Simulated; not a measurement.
**ZrZn: frozen-core PAW against all-electron methods**

```
CELL_PARAMETERS angstrom
3.32330 0.00000 0.00000
0.00000 3.32330 0.00000
0.00000 0.00000 3.32330
ATOMIC_POSITIONS crystal
Zr 0.50000 0.50000 0.50000
Zn 0.00000 0.00000 0.00000
```

Atom numbers follow the list: Zr1, Zn2.

Structure from Materials Project entry mp-570276 (possibly hypothetical), not relaxed further.

All numbers are computed: DFT, LDA, PAW with the program's default frozen-core files, scalar-relativistic; DFT, LDA, all-electron PAW with datasets made for the crystal, scalar-relativistic; DFT, LDA, all-electron LAPW, scalar-relativistic.

For PAW: a Γ-centred 10×10×10 k mesh, Fermi–Dirac smearing of 0.05 eV, cutoff 420 eV, no spin polarisation; the PAW files were made with PBE, and the program remakes their frozen cores for this functional. The crystal-made all-electron datasets (AE datasets) take a cutoff of 240 eV at this cell. LAPW targets a basis error of 0.25 meV/atom. The runs share mesh, smearing and spin set-up. Plane-wave (PAW) pressures include the program's estimate of the Pulay term.

Stress and pressure are positive in compression.

Levels count from the Fermi level.

| quantity | PAW | AE datasets | LAPW |
| --- | --- | --- | --- |
| pressure (GPa) | -6.53 | -6.52 | -6.52 |
| highest filled level at M (eV) | -0.222 | -0.223 | -0.223 |
| lowest empty level at M (eV) | 2.062 | 2.063 | 2.063 |
| highest filled level at R (eV) | -2.727 | -2.728 | -2.728 |
| lowest empty level at R (eV) | 0.267 | 0.261 | 0.261 |
| highest filled level at X (eV) | -0.607 | -0.607 | -0.607 |
| lowest empty level at X (eV) | 0.676 | 0.676 | 0.676 |

PAW's pressure differs from the LAPW value by about 0.01 GPa or less. Datasets made for the crystal and LAPW share parts of one code, so their agreement isn't an independent check.

Timing: 3 timed runs behind this (inputs of 2 atoms) took 12 to 31 s of wall time each, on one thread (processor not recorded). Launch command: `dft run input.yaml --threads 1 --pin off --max-ram 2048MiB --backend cpu --events-out ev --progress --plain --runs-dir out`. The program was a development build.
